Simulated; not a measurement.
LaOF (P4/nmm), relaxed and computed with several functionals (plane waves, PAW).

| functional | a (Å) | c (Å) | V (Å³/atom) | gap (eV) | B₀ by P(V) fit (GPa) |
|---|---|---|---|---|---|
| HSE06 | 4.071 | 5.827 | 16.10 | 6.41 | 112 |
| r²SCAN | 4.077 | 5.826 | 16.14 | 5.05 | 114 |
| LDA | 4.001 | 5.712 | 15.24 | 4.55 | 127 |

Standing as an ambient phase not checked: LaOF, P4/nmm (La on 2c, O on 2b, F on 2a). All cells were relaxed under the symmetry of their starts (and spin orders); stability against distortions was not tested throughout. Spin–orbit coupling is left out wherever it is not named.

Potentials: the later of the program's two PAW sets.

The program is a plane-wave DFT code.
